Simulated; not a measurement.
With plane-wave PAW PBEsol, NiIrN2 in the trigonal phase (R-3m; Ir on 3b, Ni on 3a, N on 6c) relaxes to a = 2.983 Å, c = 17.254 Å. Ir has 6 nearest neighbours from 2.04 Å (octahedral); Ni has 2 nearest neighbours from 1.78 Å (linear). Its formation energy from the elements is 60 kJ/mol of atoms, with no fitted shifts.

Electronic character: metallic (no gap). The magnetic state found is non-magnetic (starting moments vanished).

The start of the workflow was typed in or built on a structure type; neither database checked (COD, Materials Project) lists it. Whether it is the stable phase at ambient conditions was not checked. The PBEsol relaxation kept the symmetry of its start; whether a distortion lowers the energy is not shown. The workflow began spin-polarised and lost its moments. Its formation energy is positive at this level, so the cell may be metastable or incomplete. The references are the lowest solids computed at this level, not always the standard phases (solids in place of the gases). Spin–orbit coupling is left out wherever it is not named.

Potentials: the earlier of the program's two PAW sets. The files were generated under PBE; for other functionals the program regenerates the frozen cores, and for LDA and PBEsol the local potential too.
